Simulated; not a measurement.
InAgSe2 (chalcopyrite)

```yaml
crystal:
  lattice:
    - [-3.07503, 3.07503, 5.93850]
    - [3.07503, -3.07503, 5.93850]
    - [3.07503, 3.07503, -5.93850]
  atoms:
    - { symbol: Ag, position: [0.00000, 0.00000, 0.00000] }
    - { symbol: Ag, position: [0.75000, 0.25000, 0.50000] }
    - { symbol: In, position: [0.50000, 0.50000, 0.00000] }
    - { symbol: In, position: [0.25000, 0.75000, 0.50000] }
    - { symbol: Se, position: [0.37500, 0.38176, 0.50676] }
    - { symbol: Se, position: [0.87500, 0.86824, 0.49324] }
    - { symbol: Se, position: [0.13176, 0.62500, 0.00676] }
    - { symbol: Se, position: [0.61824, 0.12500, 0.99324] }
```

The slice is a (100) plane (indices of the conventional cell) through the point (0.132, 0.625, 0.007) (fractional), spanned by u = [101] and v = [110] in vectors of this cell: u (6.15 Å) and v (11.88 Å, at 90° to u). It covers one period; positions are fractions (u, v).

Level of theory: r2SCAN (plane waves to 500 eV, PAW, scalar-relativistic). k mesh 8×8×8. These are valence fields of a PAW run, semicore shells included where kept as valence: close to a nucleus they are smooth pseudo fields. InAgSe2 was relaxed with its symmetry unable to fall. Relaxed InAgSe2 has the space group of a phase filed in the COD or a table of measured cells, and wasn't matched to it further.

Task: Sketch the density of the lowest conduction band (whole band as if filled, smooth part) on this plane as a map.

Result: 
```
|3377661100000000000000000000001111|
|2233110000000000000000000000001111|
|0000000000000000000000000000000000|
|0000000000000000000000000000000000|
|0000000000000000000000000000000000|
|0000000000001122222211000000000000|
|0000000000001133332222000000000000|
|0000000000001122112222110000000000|
|0000000000001122223333110000000000|
|0000000000000011222211110000000000|
|0000000000000000000000000000000000|
|0000000000000000000000000000000000|
|0000000000000000000000000000000000|
|2211110000000000000000000000002233|
|2211110000000000000000000000227766|
|1100110000000000000000000000449977|
|2211110000000000000000000000227766|
|2211110000000000000000000000002233|
|0000000000000000000000000000000000|
|0000000000000000000000000000000000|
|0000000000000000000000000000000000|
|0000000000000011222211110000000000|
|0000000000001122223333110000000000|
|0000000000001122112222110000000000|
|0000000000001133332222000000000000|
|0000000000001122222211000000000000|
|0000000000000000000000000000000000|
|0000000000000000000000000000000000|
|0000000000000000000000000000000000|
|2233110000000000000000000000001111|
|3377661100000000000000000000001111|
|1199882200000000000000000000111100|
```
Scale: ten equal steps from 0.001 (start of '0') to 0.123 (end of '9'), in the order '0123456789'. Values: density of the lowest conduction band (whole band as if filled, smooth part) in e/Å³. The map has 17 points along u (two characters each, u = 0 at the left) and 32 along v (v = 0 in the bottom row).
